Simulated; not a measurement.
PbI₂:
Space group P3m1 (No. 156); a = b = 4.466 Å, c = 20.428 Å, α = β = 90.00°, γ = 120.00°

```tsv
atom	site	symmetry	x	y	z
Pb	1a	3m.	0.0000	0.0000	0.6667
Pb	1b	3m.	0.3333	0.6667	0.3329
Pb	1b	3m.	0.3333	0.6667	0.0004
I	1c	3m.	0.6667	0.3333	0.4241
I	1c	3m.	0.6667	0.3333	0.0918
I	1b	3m.	0.3333	0.6667	0.5754
I	1a	3m.	0.0000	0.0000	0.9092
I	1a	3m.	0.0000	0.0000	0.2416
I	1c	3m.	0.6667	0.3333	0.7580
```

Relaxed with LDA.

Problem. Tabulate the valence density and the electron localisation function along the shortest Pb–I contact (3.18 Å), LDA (plane waves, PAW).

Solution. 

```
distance from Pb (Å)  density (e/Å³)   ELF
--------------------  --------------  ----
0.32                            7.12  0.01
0.48                            4.81  0.10
0.64                            2.91  0.28
0.80                            1.58  0.42
0.95                            0.81  0.43
1.11                            0.45  0.34
1.27                            0.28  0.26
1.43                            0.22  0.24
1.59                            0.22  0.34
1.75                            0.26  0.55
1.91                            0.36  0.69
2.07                            0.53  0.69
2.23                            0.80  0.64
2.39                            1.19  0.59
2.55                            3.03  0.48
2.70                            7.84  0.30
2.86                           13.61  0.18
```

The density is the valence pseudo-density with augmentation charge, so density and ELF within about 1 Å of a nucleus are not all-electron values.

The workflow started from a Materials Project entry (that database holds measured and hypothetical structures alike); the Crystallography Open Database files this formula in space group No. 156, but the cells were not matched. It is not the phase usual at ambient conditions (space group No. 164). Symmetry was held in the LDA relaxation; its stability against distortions is not shown here. A crystal of weakly bound layers computed without a dispersion correction: the cell and the soft elastic constants depend strongly on that. Scalar-relativistic: spin–orbit coupling is off unless named, which matters more the heavier the elements.

Potentials: the later of the program's two PAW sets.
